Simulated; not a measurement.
LiNbO3:
```
LiNbO3
1.0
    2.56866     1.48302     4.62883
   -2.56866     1.48302     4.62883
    0.00000    -2.96604     4.62883
Li Nb O
2 2 6
Direct
  0.70223   0.70223   0.70223
  0.20223   0.20223   0.20223
  0.98413   0.98413   0.98413
  0.48413   0.48413   0.48413
  0.62222   0.87650   0.26463
  0.87650   0.26463   0.62222
  0.26463   0.62222   0.87650
  0.76463   0.37650   0.12222
  0.37650   0.12222   0.76463
  0.12222   0.76463   0.37650
```

Relaxed with r²SCAN. Special points in fractions of this cell's reciprocal vectors: Γ (0.000, 0.000, 0.000); T (0.500, 0.500, 0.500); H2 (0.765, 0.235, 0.500); H0 (0.500, -0.235, 0.235); L (0.500, 0.000, 0.000); S0 (0.368, -0.368, 0.000); S2 (0.632, 0.000, 0.368); F (0.500, 0.000, 0.500).

Problem. List the band energies nearest the valence-band maximum at these points for r²SCAN with spin–orbit coupling (plane waves, PAW).

Solution. In eV from the valence-band maximum; about four levels below and three above (degenerate sets whole), none deeper than 8.9 eV; points with the same levels are listed once.

```tsv
k	below	above
Γ	-0.03 -0.03 -0.01 -0.01	4.04 4.04 4.07 4.07
T	-0.31 -0.31 -0.30 -0.30	5.07 5.07 5.07 5.07
H2	-0.27 -0.27 -0.25 -0.25	4.29 4.29 4.37 4.37
L	-0.21 -0.21 -0.20 -0.20	4.29 4.29 4.32 4.32
S0	-0.39 -0.38 -0.12 -0.11	3.97 4.02 4.48
F	-0.49 -0.49 -0.21 -0.21	4.13 4.13 4.56 4.56
```

Space group R3c. The r²SCAN relaxation kept the symmetry of its start. The run is not spin-polarised.

Potentials: the later of the program's two PAW sets.
